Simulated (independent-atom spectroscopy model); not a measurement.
## BiSCl: electron backscattering and penetration

Material: BiSCl, density 5.936 g/cm³ (from a cell in the Crystallography Open Database). Simulated by single-scattering Monte Carlo in a thick homogeneous target (6000 tracks per energy, so values carry statistical noise): Dirac partial-wave elastic cross sections of free atoms and continuous slowing down by the Joy-Luo formula, without straggling or secondary electrons. Tracks are followed down to 3 % of the beam energy or 100 eV, whichever is larger.

Beam tilt 70° from the normal.

```tsv
beam (keV)	backscatter coefficient	mean exit energy / beam energy	depth holding 99 % of tracks (nm)	median deposition depth (nm)	radius holding 90 % of exits (nm)
3	0.60	0.79	84	17	49
5	0.63	0.80	170	37	100
50	0.68	0.86	6200	1600	3300
```

Run: 1.2 s of CPU time on 1 thread of Intel(R) Xeon(R) Processor @ 2.60GHz (shared host), peak memory 0.87 GiB.
